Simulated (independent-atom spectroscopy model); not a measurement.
## Photoelectron survey of Ba₅Sn₃

Material: Ba₅Sn₃, density 5.074 g/cm³ (from a cell in the Crystallography Open Database). Peak areas are calculated for a homogeneous solid (computed cross sections, dipole angular factors, TPP-2M paths, tabulated binding energies of the elements, no chemical shifts). The TPP-2M gap parameter is set to 0, which shortens the paths if the solid is an insulator. Listed are full shells bound by more than 14 eV, with kinetic energy above 150 eV and area above 1 % of the strongest (a doublet is listed only if both partners pass the cuts on binding and kinetic energy, and then whole if its stronger partner passes 1 %); Auger lines and the 2s levels of N, O and F are left out, and shallow levels are bands in real solids.

Conditions: photon energy 1486.7 eV, 54.7° between source and analyser.

```
binding energy (eV)  assignment  relative intensity
               14.8    Ba 5p3/2                 2.8
               17.0    Ba 5p1/2                 1.4
               23.9    Sn 4d5/2                 6.5
               24.9    Sn 4d3/2                 4.5
               30.3       Ba 5s                 1.4
               83.6       Sn 4p                10.6
               89.9    Ba 4d5/2                22.9
               92.6    Ba 4d3/2                15.9
              137.1       Sn 4s                 3.1
              178.6    Ba 4p3/2                17.2
              192.0    Ba 4p1/2                 8.3
              253.5       Ba 4s                 6.8
              484.9    Sn 3d5/2                44.7
              493.2    Sn 3d3/2                30.7
              714.6    Sn 3p3/2                23.9
              756.5    Sn 3p1/2                11.2
              780.5    Ba 3d5/2               100.0
              795.7    Ba 3d3/2                68.0
              884.7       Sn 3s                 7.1
             1063.0    Ba 3p3/2                32.6
             1137.0    Ba 3p1/2                13.1
             1293.0       Ba 3s                 6.4
```

Task: How do the shares of the listed intensity compare with the atomic fractions?

Result: Ba: 67.6 % of the intensity, 62.5 % of the atoms; Sn: 32.4 % of the intensity, 37.5 % of the atoms. Subshell cross sections and mean free paths differ from peak to peak.
